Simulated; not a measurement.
# How much do the gradients of MoS2 with oxygen replacing S depend on the method?

Cell: a supercell of MoS2 (space group P6_3/mmc) built from a COD entry, with the ions relaxed around the defect (PBE).

```
Mo O S
1.0
     9.50700    0.00000    0.00000
    -3.16900    5.48887    0.00000
     0.00000    0.00000   12.32400
Mo O S
12 1 23
Direct
  0.11102 0.33328 0.24951
  0.11108 0.83334 0.25004
  0.44429 0.33326 0.25004
  0.44426 0.83319 0.25001
  0.77776 0.33329 0.25001
  0.77775 0.83338 0.24999
  0.21872 0.17265 0.74908
  0.21820 0.65500 0.74910
  0.55408 0.16463 0.74572
  0.55550 0.66749 0.74658
  0.89758 0.17323 0.74938
  0.88980 0.66729 0.74778
  0.11110 0.33320 0.66023
  0.11193 0.83407 0.62174
  0.44012 0.33317 0.62021
  0.43904 0.82612 0.62015
  0.78207 0.33329 0.62100
  0.78269 0.84028 0.62123
  0.22236 0.16637 0.12316
  0.22232 0.66718 0.12316
  0.55546 0.16663 0.12330
  0.55546 0.66660 0.12324
  0.88845 0.16638 0.12313
  0.88882 0.66661 0.12320
  0.11184 0.33380 0.88270
  0.11420 0.83570 0.87360
  0.44368 0.33195 0.87274
  0.44271 0.83276 0.87291
  0.77674 0.33011 0.87317
  0.77812 0.83601 0.87375
  0.22179 0.16699 0.37669
  0.22177 0.66572 0.37667
  0.55544 0.16655 0.37670
  0.55546 0.66666 0.37671
  0.88944 0.16709 0.37664
  0.88893 0.66673 0.37673
```

Atoms are numbered from 1 in the order listed; like atoms form one site, named after its first atom.

First run. All values are calculated (DFT, PBE, plane waves and PAW, scalar-relativistic, 420 eV cutoff, Γ-centred 3×4×2 k-points, Fermi–Dirac smearing 0.01 eV), not measured.

```tsv
site	atom	V_zz (10²¹ V/m²)	η
Mo7	7	-7.02	0.13
Mo8	8	-7.02	0.15
Mo11	11	-7.27	0.12
Mo12	12	-7.58	0.03
O	13	-5.40	0.01
S14	14	-4.79	0.38
S15	15	-4.94	0.25
S16	16	-4.94	0.23
S17	17	-5.02	0.25
S18	18	-5.05	0.23
S26	26	-6.01	0.16
S27	27	-5.83	0.13
S28	28	-5.76	0.15
S31	31	-5.44	0.01
```

Second run. The same atoms and settings, except that the functional is r2SCAN and the cutoff is 500 eV.

Q: What does the second run give?

A: 

```tsv
site	atom	V_zz	η	change of V_zz
Mo7	7	-7.10	0.09	-0.08
Mo8	8	-7.11	0.11	-0.09
Mo11	11	-7.36	0.08	-0.09
Mo12	12	-7.65	0.02	-0.07
O	13	-5.64	0.01	-0.24
S14	14	-4.95	0.34	-0.16
S15	15	-5.08	0.23	-0.14
S16	16	-5.07	0.21	-0.13
S17	17	-5.15	0.23	-0.13
S18	18	-5.18	0.21	-0.13
S26	26	-6.11	0.16	-0.10
S27	27	-5.93	0.14	-0.10
S28	28	-5.85	0.16	-0.09
S31	31	-5.49	0.01	-0.05
```

The largest change of V_zz is on O, from -5.40 to -5.64. In per cent, |V_zz| changes by +1 on Mo, +4 on O, +1 to +3 on S (all sites that start above 0.5). The table leaves out 19 of the 33 sites, with |V_zz| up to 7.74; their tensors move by 0.10 at most along any direction. The statements above cover all sites.

The defect repeats with the cell of 36 atoms, so it feels its images: sites between two images don't show the values beside a lone defect, and zeros or small values of η there can come from the images' arrangement. Mo and S carry a gradient in the pure host already, so the values there aren't the defect's effect alone. The shape of the repeated cell lowers the symmetry of the defect's site from 3m to 1, so η and the spread among like neighbours partly reflect the cell. Without spin–orbit coupling (the program notes it for Mo) the gradients can shift by some per cent, and by up to a factor of two as the program warns.

Time and hardware: of two timed runs behind this (inputs of 36 atoms), the shorter took 93 s of wall time and the longer 5.4 min, on 4 threads of Arm Neoverse V1 or Intel Xeon 6975P-C (Granite Rapids). Launch command: `dft run input.yaml --threads 4 --pin off --max-ram 8192MiB --backend cpu --events-out ev --progress --plain --runs-dir out`. The machines were shared, and the program was a development build.
